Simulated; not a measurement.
Simulated powder pattern, Mo Kα, λ = 0.71073 Å (kinematic, ideal powder, no thermal factors, no anomalous dispersion; the 30 strongest lines at most, above 1 %, up to 2θ = 45°):

```csv
2θ (°),I/Imax (%)
16.33,100
18.87,87
26.81,60
31.55,48
33.00,20
38.28,9.4
41.87,19
43.01,25
```

The pattern belongs to a structure relaxed with PBE (plane waves, PAW).

Which of these materials gives this?
A) AlMo2C, P6_3/mmc (Al on 2d, Mo on 4f, C on 2a)
B) AlN, wurtzite
C) MoN, rock salt
D) AlBN2, chalcopyrite

C, MoN, rock salt

Give the lattice parameters.

a = 4.335 Å.

Space group Fm-3m (rock salt). The start of the workflow was typed in or built on a structure type; the Crystallography Open Database copy checked does not list it. COD files the formula under space group No. 186, so this cell is another polymorph or a model. Whether it is the stable phase at ambient conditions was not checked. Symmetry was held in the PBE relaxation; whether a distortion lowers the energy is not shown. The workflow began spin-polarised and lost its moments.

Potentials: the earlier of the program's two PAW sets.
